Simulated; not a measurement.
### Question
SrIr2 (cubic Laves (MgCu2 type), space group No. 227) is relaxed with PBE in a plane-wave PAW code. What lattice parameters of the conventional cell result?

### Answer
a = 7.746 Å.

Space group Fd-3m (cubic Laves (MgCu2 type)). The workflow started from an entry of the Crystallography Open Database (COD). Whether it is the stable phase at ambient conditions was not checked. Symmetry was held in the PBE relaxation; whether a distortion lowers the energy is not shown. No spin polarisation was allowed. Spin–orbit coupling is left out wherever it is not named.

Potentials: the later of the program's two PAW sets.
